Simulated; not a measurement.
Crystals of one space group, with the same sites and like axis ratios (P4/nmm), relaxed and computed with PBEsol in a plane-wave PAW code.

| crystal | a (Å) | V (Å³/atom) | B₀ by P(V) fit (GPa) | spin order and moments (μB) | ΔH_f (eV/atom) | highest Γ mode, no LO–TO term (cm⁻¹) |
|---|---|---|---|---|---|---|
| Cr2C | 3.077 | 8.88 | 334 | moments vanished | 0.15 | 577 |
| Zr2C | 3.602 | 14.93 | 169 | not spin-polarised | -0.01 | 412 |
| Hf2C | 3.584 | 14.55 | 178 | not spin-polarised | 0.10 | 417 |
| Ta2C | 3.485 | 13.09 | 268 | not spin-polarised | 0.31 | 460 |

Constructed cells (a structure type filled with these elements, in neither database checked): Cr2C, P4/nmm (Cr on 2a, Cr on 2c, C on 2c); Zr2C, P4/nmm (Zr on 2a, Zr on 2c, C on 2c); Hf2C, P4/nmm (Hf on 2a, Hf on 2c, C on 2c); Ta2C, P4/nmm (Ta on 2a, Ta on 2c, C on 2c). Began spin-polarised and lost the moments: Cr2C, P4/nmm (Cr on 2a, Cr on 2c, C on 2c). All cells were relaxed under the symmetry of their starts (and spin orders); stability against distortions was not tested throughout. Rows with no word on spin ran without spin polarisation. Scalar-relativistic: spin–orbit coupling is off unless named, which matters more the heavier the elements.

Potentials: the earlier of the program's two PAW sets. The files were generated under PBE; for other functionals the program regenerates the frozen cores, and for LDA and PBEsol the local potential too.

Formation energies count from the lowest solids of the elements computed at the same level, not from gases.
